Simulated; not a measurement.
**How far is this MgTi3O4 from the hull?**

Theory: DFT PBE, scalar-relativistic, plane waves, PAW. All cells share a 420 eV cutoff and Γ-centred k meshes spaced about 0.3 Å⁻¹ or finer (0.25 for metals, 2π included). No spin polarisation.

Formation energies are uncorrected and refer to the elements' standard structures at the same level (O₂ as a molecule).

These are static total energies at zero pressure. In such compounds of Ti a zero gap at this level may well be an artefact, since no Hubbard U is applied. A magnetic state wasn't ruled out in cells without spin, among them MgTi3O4 P-3m1.

The competitors are the elements and 33 reference phases of this chemical system (from databases or known types, among them Mg2Ti, Mg2Ti7O15, Mg2TiO4, Mg3Ti, Mg3Ti9O20, Mg5Ti13O30, Mg7Ti, MgO), relaxed at the same level; some compounds that the part of the Crystallography Open Database at hand lists (Ti9O17) aren't among them, so the margin is a lower bound.

The candidate was reached from: CrFe3Sb4 type (P-3m1).

```
CELL_PARAMETERS angstrom
2.82632 0.00000 0.00000
-1.41316 2.44767 0.00000
0.00000 0.00000 11.22393
ATOMIC_POSITIONS crystal
Mg 0.00000 0.00000 0.00000
Ti 0.00000 0.00000 0.50000
Ti 0.00000 0.00000 0.24445
Ti 0.00000 0.00000 0.75555
O 0.33333 0.66667 0.88668
O 0.33333 0.66667 0.37372
O 0.66667 0.33333 0.11332
O 0.66667 0.33333 0.62628
```

The lowest competing mixture at this composition:

| phase | space group | source | share of atoms | ΔE_f (eV/atom) |
| --- | --- | --- | --- | --- |
| MgO | Fm-3m (No. 225) | Materials Project | 0.2500 | -2.685 |
| TiO | P-62m (No. 189) | Materials Project | 0.7500 | -2.559 |

Question: What are the hull's energy here, the candidate's formation energy and its margin?

Answer: The hull lies at -2.591 eV/atom, the weighted sum of the last column. The candidate has -2.352 eV/atom, which is at least 0.24 eV/atom above it. The candidate matches no cell in the subsets of the Crystallography Open Database and the Materials Project at hand. A phase this far over the hull is unlikely to be made.
